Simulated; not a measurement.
Starting cell, HgSe (zinc blende):

```
HgSe
1.0
    0.00000     3.12999     3.12999
    3.12999     0.00000     3.12999
    3.12999     3.12999     0.00000
Se Hg
1 1
Direct
  0.75000   0.75000   0.75000
  0.00000   0.00000   0.00000
```

In each cell atom 1 (Se, nearest neighbour Hg at 2.711 Å; its periodic images, 4.4 Å or more away, move with it) moves by s·(0.577, 0.577, 0.577) (along Cartesian [111]), the rest being held.

Computed with PBE (plane waves to 420 eV, PAW, scalar-relativistic). k mesh 10×10×10 (Γ-centred), Fermi-Dirac smearing 0.05 eV. E stands for the smeared free energy. With partly filled bands, energies and forces of such displacements shift with the k mesh and the smearing. At this level the bands of HgSe touch or barely overlap. HgSe was relaxed with its symmetry unable to fall. Spin-orbit coupling is left out, though Hg is heavy. The relaxed volume of HgSe is well above the measured one; the method has no dispersion term. The zero of ΔE is the undisplaced structure. The last digit holds for this mesh only.

```tsv
s (Å)	ΔE (meV/cell)
-0.810	293.4
-0.648	withheld
-0.486	159.3
-0.324	84.4
-0.162	25.8
0.000	0.0
0.162	45.1
0.324	250.9
0.486	791.3
0.648	1985.5
0.810	4425.3
```

Fit a polynomial form (powers 2, 3, 4) to the given rows and predict ΔE at s = -0.648.

Least squares on the 10 given rows: ΔE = (851.9)·s² + (3773)·s³ + (4136)·s⁴, in meV/cell with s in Å; root-mean-square residual 78.92 meV/cell. At -0.648 the fit gives 60.3 meV/cell; the calculation gives 234.8 meV/cell, so the interpolation is off by -174.5 (-74.3 %). The quadratic term alone would give 357.7 meV/cell.

(A displaced cell: forces are minus the slopes of the energy, force constants its curvatures, and phonons follow from these.)
